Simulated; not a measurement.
The relaxed structure here is a generated cell of GaSb: the first start was made by placing the elements on the sites of a structure type, and the end was not matched to a known phase here, so it may be hypothetical. Known forms of GaSb include space group No. 216.

One stationary structure of GaSb. Space group Fd-3m (No. 227), AFLOW prototype AB_cF16_227_a_b (B32, as in NaTl). Level of theory: PBEsol (plane waves to 420 eV, PAW, scalar-relativistic).

```cif
data_Ga2Sb2
_chemical_formula_sum 'Sb2 Ga2'
_space_group_name_H-M_alt 'P 1'
_space_group_IT_number 1
_cell_length_a 5.06765
_cell_length_b 5.06765
_cell_length_c 5.06765
_cell_angle_alpha 60.000
_cell_angle_beta 60.000
_cell_angle_gamma 60.000
loop_
_space_group_symop_operation_xyz
  'x, y, z'
loop_
_atom_site_label
_atom_site_type_symbol
_atom_site_fract_x
_atom_site_fract_y
_atom_site_fract_z
_atom_site_occupancy
Sb1 Sb 0.75000 0.75000 0.75000 1
Sb2 Sb 0.50000 0.50000 0.50000 1
Ga1 Ga 0.00000 0.00000 0.00000 1
Ga2 Ga 0.25000 0.25000 0.25000 1
```

```json
{
  "volume_per_atom": "23.01 Å³",
  "density": "6.91 g/cm³",
  "band_gap": "zero (metallic)",
  "Density of states at the Fermi level": "about 0.54 states/eV/atom (0.05 eV Fermi–Dirac broadening, 11×11×11 k-mesh)",
  "shortest_distances": "Ga–Sb 3.10 Å; Sb–Sb 3.10 Å; Ga–Ga 3.10 Å",
  "k-mesh": "11×11×11"
}
```

Band energies at high-symmetry points (eV from the Fermi level; labels of this space group; no spin-orbit coupling), from −5 eV up to 3.7 eV:

```tsv
point	energies
Γ	-4.86 -2.47 -2.47 -2.47 -1.79 -1.79 -1.79 -1.39 0.29 0.29 0.29
X	1.91 1.91 2.28 2.28 2.81 2.81
U	-4.72 -2.36 -0.29 -0.16 1.17 1.59 2.89
K	-4.72 -2.36 -0.29 -0.16 1.17 1.59 2.89
L	-3.85 -3.45 -3.45 -1.90 -1.90 0.56 1.34 3.04 3.04
W	-2.17 -2.17 -1.89 -1.89 2.82 2.82 3.18 3.18
```

No spin polarisation in the result.

The run could not lose the symmetry of its start: the end is stationary, and may be a saddle point rather than a minimum.

All atoms sit on sites fixed by symmetry, so only the cell could relax.
